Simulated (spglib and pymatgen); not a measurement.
# CaBr₂: one structure

```cif
data_Br4Ca2
_chemical_formula_sum 'Ca2 Br4'
_space_group_name_H-M_alt 'Pnnm'
_space_group_IT_number 58
_space_group_name_Hall '-P 2 2n'
_cell_length_a 6.65497
_cell_length_b 6.90553
_cell_length_c 4.36577
_cell_angle_alpha 90.000
_cell_angle_beta 90.000
_cell_angle_gamma 90.000
loop_
_atom_site_label
_atom_site_type_symbol
_atom_site_symmetry_multiplicity
_atom_site_Wyckoff_symbol
_atom_site_fract_x
_atom_site_fract_y
_atom_site_fract_z
_atom_site_occupancy
Ca1 Ca 2 a 0.00000 0.00000 0.00000 1
Br1 Br 4 g 0.27545 0.32747 0.00000 1
```

Question: With the formal charges Ca +2, Br -1, give the electrostatic site potentials and the Ewald energy per formula unit.

Answer: Ewald energy -23.77 eV per CaBr2 (-2294 kJ/mol). Potentials: Ca (2a) -15.07 V, Br (4g) 8.70 V (zero of potential: the cell average). This is the point-charge term alone, without repulsion, polarisation or covalency.

Structure: Materials Project mp-22888, relaxed with DFT. Worked out with spglib and pymatgen to 0.01 Å.
